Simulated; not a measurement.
Question: MnPt (L1₀ or tetragonal B2, P4/mmm) is relaxed with DFT-PBE with PAW potentials. What lattice parameters of the conventional cell result?

Answer: a = 2.806 Å, c = 3.717 Å.

These are the values of the symmetrised cell.

The first step of the workflow began from a Materials Project structure, measured or hypothetical; the Crystallography Open Database files this formula in space group No. 123, but the cells were not matched. Its standing as an ambient phase is unchecked. The cell was relaxed with PBE under the symmetry of its start, as lowered by the spin order; whether a distortion lowers the energy is not shown. Spin order of the final state: antiferromagnetic, chosen from 5 collinear starts compared on coarse meshes (ties went to the first, and starts can fall back to one state), not a proven ground state. Axis ratios of metals converge slowly with the k-mesh, so a and c are less sure than the volume. Scalar-relativistic: spin–orbit coupling is off unless named, which matters more the heavier the elements.

Potentials: the later of the program's two PAW sets.
